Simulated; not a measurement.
The relaxed structure here is a generated cell of Si2Mo: the first start was made by placing the elements on the sites of a structure type, and the end was not matched to a known phase here, so it may be hypothetical. Known forms of Si2Mo include space group No. 139.

A relaxed structure of Si₂Mo. Space group P-62m (No. 189). Computed with PBEsol (plane waves to 420 eV, PAW, scalar-relativistic).

```xyz
9
Lattice="6.8772 0.0000 0.0000 -3.4386 5.9558 0.0000 0.0000 0.0000 3.1591" Properties=species:S:1:pos:R:3 pbc="T T T"
Si     1.8952     0.0000     0.0000
Si    -0.9476     1.6413     0.0000
Si     2.4910     4.3145     0.0000
Si     4.3057     0.0000     1.5795
Si    -2.1529     3.7289     1.5795
Si     1.2858     2.2270     1.5795
Mo     0.0000     0.0000     1.5795
Mo     0.0000     3.9706     0.0000
Mo     3.4386     1.9853     0.0000
```

```json
{
 "volume_per_atom": "14.38 Å³",
 "band_gap": "no gap (metallic)",
 "Density of states at the Fermi level": "about 0.66 states/eV/atom (0.05 eV Fermi–Dirac broadening, 8×8×15 k-mesh)",
 "shortest_distances": "Mo–Si 2.47 Å; Si–Si 2.80 Å; Mo–Mo 3.16 Å",
 "k-mesh": "8×8×15"
}
```

Band energies at high-symmetry points (eV from the Fermi level; labels of this space group; no spin-orbit coupling), from −5 eV up to 3.3 eV:

```json
[
 {"point": "Γ", "energies": "-4.26 -4.26 -2.83 -2.52 -1.80 -0.92 -0.89 -0.89 -0.60 -0.60 -0.57 -0.57 -0.45 -0.45 0.70 0.70 1.09 1.60 1.60"},
 {"point": "M", "energies": "-4.57 -4.16 -3.68 -2.93 -2.86 -2.66 -1.28 -1.12 -0.96 -0.78 -0.69 -0.44 -0.36 0.18 0.32 0.33 0.47 0.83 2.44 2.57"},
 {"point": "K", "energies": "-4.14 -3.46 -3.46 -3.28 -3.14 -3.14 -1.11 -1.11 -0.89 -0.69 -0.69 -0.64 0.00 0.00 0.12 0.35 0.35 0.54 3.14 3.22 3.22"},
 {"point": "A", "energies": "-4.77 -4.77 -2.87 -2.23 -2.10 -2.09 -2.09 -2.07 -1.65 -1.65 -1.56 -1.56 -0.92 -0.92 1.83 2.13 2.13 2.32 2.61 2.61"},
 {"point": "L", "energies": "-4.99 -4.46 -4.22 -3.53 -3.37 -3.03 -2.88 -2.38 -1.55 -1.28 -1.28 -0.83 -0.49 -0.11 0.24 1.21 1.64 1.74 2.82 2.97"},
 {"point": "H", "energies": "-4.81 -4.81 -4.38 -4.38 -4.31 -4.09 -3.15 -1.94 -1.94 -1.51 -1.51 -1.46 -0.34 -0.14 -0.14 0.10 0.10 1.16 2.92 3.08 3.08"}
]
```

No spin polarisation in the result.

The run could not lose the symmetry of its start: the end is stationary, and may be a saddle point rather than a minimum.
